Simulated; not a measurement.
### Question
NbP in space group I4_1md (No. 109; Nb on 4a, P on 4a) is relaxed with DFT-PBEsol with PAW potentials. What lattice parameters of the conventional cell result?

### Answer
a = 3.320 Å, c = 11.289 Å.

### Question
Give the free coordinates with the occupied sites.

### Answer
In one choice of origin and axes:

```csv
atom,site,symmetry,x,y,z
Nb,4a,2mm.,0.0000,0.0000,0.7491
P,4a,2mm.,0.0000,0.0000,0.1669
```

### Question
Is it a metal or does it have a gap at this level?

### Answer
No gap at this level.

The cell was relaxed with PBEsol under the symmetry of its start. The run is not spin-polarised. A small band overlap can be real or an error of a semilocal functional. Spin–orbit coupling is left out wherever it is not named.

Potentials: the later of the program's two PAW sets.
